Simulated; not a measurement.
Relaxed CoPdO2 (delafossite type, space group R-3m):

```
CELL_PARAMETERS angstrom
      1.43097     0.82617     5.94471
     -1.43097     0.82617     5.94471
      0.00000    -1.65234     5.94471
ATOMIC_POSITIONS crystal
  Pd 0.00000 0.00000 0.00000
  Co 0.50000 0.50000 0.50000
  O  0.11283 0.11283 0.11283
  O  0.88717 0.88717 0.88717
```

In each cell atom 4 (O, nearest neighbour Co at 1.911 Å; its periodic images, 2.9 Å or more away, move with it) moves by s·(0.000, -0.865, -0.502) (towards the nearest neighbour), the rest being held.

These are PBE (plane waves to 420 eV, PAW, scalar-relativistic) values and carry that method's errors. k mesh 13×13×13 (Γ-centred), Fermi-Dirac smearing 0.05 eV. The energy includes the smearing's −TS. Left out: 1 of 11 points, with atoms too close for the PAW data. With partly filled bands, energies and forces of such displacements shift with the k mesh and the smearing. On this mesh the relaxed cell isn't quite at rest: it carries a pressure of 0.1 GPa (compression positive) at the zero of the scan. CoPdO2 is run without spin polarisation and with no Hubbard U. CoPdO2 was placed on the delafossite prototype; in this space group it isn't among the measured cells at hand, so whether it has been observed is unchecked. CoPdO2 was relaxed with its symmetry unable to fall. ΔE is measured from the undisplaced structure. The last digit holds for this mesh only.

```csv
s (Å),ΔE (meV/cell)
-0.570,1332.8
-0.456,withheld
-0.342,670.6
-0.228,343.6
-0.114,97.6
0.000,0.0
0.114,122.8
0.228,561.1
0.342,1464.1
0.456,3073.9
```

Problem. Fit a polynomial form (powers 2, 3, 4) to the given rows and predict ΔE at s = -0.456.

Solution. Least squares on the 9 given rows: ΔE = (8545)·s² + (10910)·s³ + (5530)·s⁴, in meV/cell with s in Å; root-mean-square residual 23.18 meV/cell. At -0.456 the fit gives 981.4 meV/cell; the calculation gives 1014.5 meV/cell, so the interpolation is off by -33.1 (-3.3 %). The quadratic term alone would give 1776.8 meV/cell.

(For displaced atoms, the force is minus the slope of the energy, and its curvature is a force constant, which sets phonon frequencies.)
